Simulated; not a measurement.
Al(CH3)3 on a (110) slab of Si (Fd-3m (No. 227)), 4 planes, outer planes Si (top) and Si (bottom), its top face closed with H, its bottom face closed with Cl, 1 a cell of 83.1 Å², relaxed and still whole (its atoms last):

```xyz
61
Lattice="7.6672 0.0000 0.0000 0.0000 10.8430 0.0000 0.0000 0.0000 29.1687" Properties=species:S:1:pos:R:3 pbc="T T T"
Si    1.9168    5.4215    9.6938
Si    1.9168    0.0000    9.6938
Si    5.7504    5.4215    9.6938
Si    5.7504    0.0000    9.6938
Si    3.8336    6.7769    9.6938
Si    3.8336    1.3554    9.6938
Si    0.0000    6.7769    9.6938
Si    0.0000    1.3554    9.6938
Si    3.8336    8.1323   11.6106
Si    3.8336    2.7108   11.6106
Si    0.0000    8.1323   11.6106
Si    0.0000    2.7108   11.6106
Si    5.7504    9.4877   11.6106
Si    5.7504    4.0661   11.6106
Si    1.9168    9.4877   11.6106
Si    1.9168    4.0661   11.6106
Si    5.7520    0.0125   13.4995
Si    5.7477    5.4299   13.5072
Si    1.9180    0.0081   13.5167
Si    1.9205    5.4283   13.5100
Si    0.0006    1.3499   13.5076
Si    0.0020    6.7614   13.4945
Si    3.8345    1.3503   13.5127
Si    3.8344    6.7745   13.5112
Si   -0.0072    2.7221   15.4074
Si   -0.0118    8.1168   15.4025
Si    3.8292    2.7237   15.4155
Si    3.8603    8.1389   15.4270
Si    1.9105    4.0616   15.4172
Si    1.9174    9.4386   15.4035
Si    5.7463    4.0642   15.4136
Si    5.7682    9.4936   15.4028
Cl    1.9173    4.6449    7.7940
Cl    1.9150   10.0586    7.7982
Cl    5.7499    4.6415    7.7956
Cl    5.7524   10.0678    7.7931
Cl    3.8374    7.5512    7.7930
Cl    3.8313    2.1279    7.7921
Cl   -0.0036    7.5463    7.7902
Cl    0.0023    2.1279    7.7919
H    -0.0159    1.8294   16.6112
H    -0.0361    7.2096   16.5946
H     3.8282    1.8356   16.6271
H     3.8680    7.2480   16.6354
H     1.9098    4.9494   16.6303
H     1.8980   10.3551   16.6271
H     5.7504    4.9510   16.6268
H     5.8069   10.3858   16.6060
Al    2.0592   10.0294   18.7454
C     1.4261    8.1697   18.9341
H     1.6705    7.8453   19.9601
H     0.3409    8.0579   18.8108
H     1.9210    7.4534   18.2630
C     3.9979   10.3607   18.9003
H     4.3436   11.2475   18.3506
H     4.2262   10.5472   19.9642
H     4.6170    9.5066   18.5914
C     0.7978   11.5129   19.0546
H     1.1631   12.4834   18.6923
H    -0.1965   11.3352   18.6208
H     0.6495   11.6160   20.1430
```

Method: DFT PBE+D3(BJ), scalar-relativistic, plane waves, PAW. Plane waves to 420 eV, a k mesh through Γ of 2×2×1 on the computed 61-atom cell and Gaussian smearing (0.05 eV); no spin polarisation. The cell repeats along c with a dipole correction in the vacuum.

It binds with 0.52 eV a molecule against the clean slab and the free molecule (no zero-point or thermal terms); its shortest contact is Al–H 2.15 Å. Take first-order desorption with no barrier to adsorption, no reaction on the face and an assumed prefactor of 10^13 s⁻¹.

Problem. How long does a molecule stay at 300 K?

Solution. τ = ν⁻¹·exp(E/k_BT) with k_BT = 0.0259 eV: E/k_BT = 20.1, so τ ≈ 5×10^-5 s. At about one hit a site a second (10⁻⁶ mbar) the coverage is near τ × 1 s⁻¹, so a layer needs roughly 2×10^-2 mbar.

Problem. Where does its peak lie in a desorption experiment heated at 2 K/s?

Solution. The peak obeys E/(k_B·T_p²) = (ν/β)·exp(−E/k_BT_p). Solving gives T_p ≈ 194 K (E/k_BT_p = 31.1). An error of 0.1 eV in E moves it by about 37 K, and larger molecules have larger prefactors, which lowers it.

Problem. Is this physisorption or chemisorption?

Solution. The tightest contact, Al–H 2.15 Å, is 1.41 times the sum of covalent radii, and deformation and lateral interaction add up to +0.04 eV; about 0.02 e cross the plane between them. This is physisorption.

Cost: 6 runs of about 3.3 core-hours in all, on Arm Neoverse V2 (shared hosts).